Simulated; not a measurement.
CsSnBr3:
```xyz
5
Lattice="5.7527 0.0000 0.0000 0.0000 5.7527 0.0000 0.0000 0.0000 5.7527" Properties=species:S:1:pos:R:3 pbc="T T T"
Cs     0.0000     0.0000     0.0000
Sn     2.8763     2.8763     2.8763
Br     0.0000     2.8763     2.8763
Br     2.8763     2.8763     0.0000
Br     2.8763     0.0000     2.8763
```

Relaxed with PBEsol in a plane-wave PAW code. Indices refer to the conventional cell of Pm-3m, a = b = c = 5.753 Å, α = β = γ = 90.00°.

Task: Simulate the powder diffraction pattern (Cu Kα1, λ = 1.54056 Å; lines above 1 %) up to 2θ = 90°.

Result: Simulated powder pattern, Cu Kα1, λ = 1.54056 Å (kinematic, ideal powder, no thermal factors, no anomalous dispersion; the 30 strongest lines at most, above 1 %, up to 2θ = 90°):

| 2θ (°) | d (Å) | I/Imax (%) | hkl |
|---|---|---|---|
| 15.39 | 5.753 | 12 | (100) |
| 21.83 | 4.068 | 54 | (110) |
| 26.82 | 3.321 | 53 | (111) |
| 31.07 | 2.876 | 100 | (200) |
| 34.84 | 2.573 | 6.1 | (210) |
| 38.29 | 2.349 | 26 | (211) |
| 44.51 | 2.034 | 73 | (220) |
| 47.37 | 1.918 | 3.1 | (221)+(300) |
| 50.10 | 1.819 | 12 | (310) |
| 52.73 | 1.735 | 23 | (311) |
| 55.27 | 1.661 | 25 | (222) |
| 57.73 | 1.596 | 1.4 | (320) |
| 60.13 | 1.537 | 13 | (321) |
| 64.77 | 1.438 | 12 | (400) |
| 67.02 | 1.395 | 1.7 | (410)+(322) |
| 69.23 | 1.356 | 6.5 | (411)+(330) |
| 71.42 | 1.320 | 9.5 | (331) |
| 73.57 | 1.286 | 32 | (420) |
| 75.70 | 1.255 | 1.2 | (421) |
| 77.81 | 1.226 | 3.1 | (332) |
| 81.99 | 1.174 | 24 | (422) |
| 86.12 | 1.128 | 7.4 | (431)+(510) |
| 88.18 | 1.107 | 7.7 | (511)+(333) |

The cell was relaxed with PBEsol under the symmetry of its start. Scalar-relativistic: spin–orbit coupling is off unless named, which matters more the heavier the elements.

Potentials: the later of the program's two PAW sets.
